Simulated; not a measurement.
# Settings compared: SBr$_{2}$

Input:

```yaml
crystal:
  lattice:
    - [1.947765, 3.373625, 0.0]
    - [-1.947765, 3.373625, 0.0]
    - [0.0, 0.0, 6.295814]
  atoms:
    - { symbol: S, position: [0.0, 0.0, 0.0] }
    - { symbol: Br, position: [0.3333, 0.3334, 0.2492] }
    - { symbol: Br, position: [0.6667, 0.6666, 0.7508] }
  symmetry: { tolerance: 0.0003 }
kpoints:
  mp_grid: { grid: [5, 5, 3], shift: [0, 0, 0] }
magnetization:
  spin_polarized: false
scf:
  occupations: { method: methfessel_paxton, width: 0.0218 }
hamiltonian:
  pseudopotentials: { kind: paw }
  xc: pbe
basis:
  ecutwfc: 420
output:
  forces: true
  stress: true
  eigenvalues: true
```

The command:

```bash
dft run input.yaml --threads 1 --pin off --max-ram 2560MiB --backend cpu --events-out ev --progress --plain --runs-dir out
```

Origin of the cell: a known structure type with other elements, at an estimated volume, so it need not be a known compound.

Output of this run (shortened):

```
SCF iter   1: F=—  HF=-6466.484143 eV  Δρ=7.36e-3  dr2=4.21e-2
SCF iter   2: F=—  HF=-6466.479804 eV  S|Δr|=    0.00e0  Δρ=5.92e-3  dr2=2.36e-2  defer=2
SCF iter   3: F=—  HF=-6466.475447 eV  S|Δr|=    0.00e0  Δρ=1.39e-3  dr2=2.64e-3  defer=2
SCF iter   4: F=—  HF=-6466.475289 eV  S|Δr|=    0.00e0  Δρ=1.22e-3  dr2=1.09e-3  defer=2
SCF iter   5: F=—  HF=-6466.475115 eV  S|Δr|=    0.00e0  Δρ=4.85e-4  dr2=3.25e-4  defer=2
SCF iter   6: F=—  HF=-6466.475101 eV  S|Δr|=    0.00e0  Δρ=5.97e-4  dr2=2.34e-4  defer=2
SCF iter   7: F=—  HF=-6466.475057 eV  S|Δr|=    0.00e0  Δρ=1.51e-4  dr2=1.37e-5  defer=2
SCF iter   8: F=—  HF=-6466.475084 eV  S|Δr|=    0.00e0  Δρ=5.31e-5  dr2=1.67e-6  defer=2
SCF iter   9: F=-6466.475083 eV  HF=-6466.475083 eV  S|Δr|=    0.00e0  Δρ=1.09e-5  dr2=7.26e-8
SCF 1 converged in 9 iterations: F = -6466.475083 eV  dr2 = 7.26e-8
SCF converged after 9 iterations
Stability not checked: this state was not tested for a lower state beside it, because cold or Methfessel-Paxton smearing, or corrected tetrahedra, fill the levels in a way that the test cannot read (fill_not_monotonic; […]
Free energy (F): -6466.475083 eV
Harris-Foulkes:  -6466.475083 eV  (|F-HF|=3.41e-8)
Internal energy: -6466.474563 eV  (E = F + TS)
E sigma→0 (E₀):  -6466.474953 eV
Entropy (-TS):   -0.000520 eV (-0.173 meV/atom)
Fermi energy:    4.312708 eV
--- Per-component energies (eV) ---
  E_band       = -47.168601
  E_kinetic    = 366.099084
  E_local      = -591.527135  (includes V_loc(G=0)·N_el)
  E_nonlocal   = 170.321714
  E_hartree    = 162.118131
  E_xc         = -620.559021
  E_vxc        = -287.539325  (∫ρ·V_xc dr)
  E_paw        = -5094.009542  (= ΣΔE_a)
  E_vpaw       = -28.759822  (= ΣTr[D̂ρ^β])
  E_aug_tail   = 0.000002  (compensation charges beyond the density's cutoff)
  E_ewald      = -858.917797
  E_smearing   = -0.000520  (= −TS)
  Σ components = -6466.475083   (vs F -6466.475083, Δ=0.00e0)
--- Forces (eV/Å), atoms counted from 1 ---
  atom   1  S     -0.000000    -0.000000     0.000000
  atom   2  Br     0.000000     0.000000    -0.226184
  atom   3  Br     0.000000    -0.000000     0.226184
  max |Σ_I F_I| component: 7.40e-17 eV/Å
--- Stress (GPa, compression-positive) ---
        2.550826      -0.000000       0.000000
        0.000000       2.550826       0.000000
        0.000000       0.000000      -1.146474
  P = ⅓ Tr σ = 1.3184 GPa (13.184 kbar)
```

The same input was run again with these changes:

1. `scf.occupations.method` methfessel_paxton → cold; `scf.occupations.width` 0.0218 → 0.1
2. `basis.ecutwfc` 420 → "600 eV"; typed moments: none
3. `scf.mixing.algorithm` default → broyden; `scf.mixing.beta` default → 0.1
4. `hamiltonian.xc` pbe → pbe96; `scf.max_iter` default → 80

```json
{"run": "base", "end": "converged", "SCF iterations": "9", "P (GPa)": "1.32", "max force component (eV/Å)": "0.226", "moment (μB)": "–", "ΔE(σ→0) (meV/atom)": "0"}
{"run": "1", "end": "converged", "SCF iterations": "8", "P (GPa)": "1.25", "max force component (eV/Å)": "0.171", "moment (μB)": "–", "ΔE(σ→0) (meV/atom)": "-0.91"}
{"run": "2", "end": "converged", "SCF iterations": "9", "P (GPa)": "1.32", "max force component (eV/Å)": "0.227", "moment (μB)": "–", "ΔE(σ→0) (meV/atom)": "-0.51"}
{"run": "3", "end": "converged", "SCF iterations": "15", "P (GPa)": "1.32", "max force component (eV/Å)": "0.226", "moment (μB)": "–", "ΔE(σ→0) (meV/atom)": "0.00"}
{"run": "4", "end": "input refused", "SCF iterations": "0", "P (GPa)": "–", "max force component (eV/Å)": "–", "moment (μB)": "–", "ΔE(σ→0) (meV/atom)": "–"}
```

Energies are compared only where functional, datasets, charge and starting cell are the same.

Caveats of the base run: the k mesh is coarse if the cell is a metal.

Time of the base run: 1.4 s on 1 thread of Intel(R) Xeon(R) Platinum 8488C (Sapphire Rapids), with other jobs on the host, peak memory 0.36 GiB, from the program's own first density.
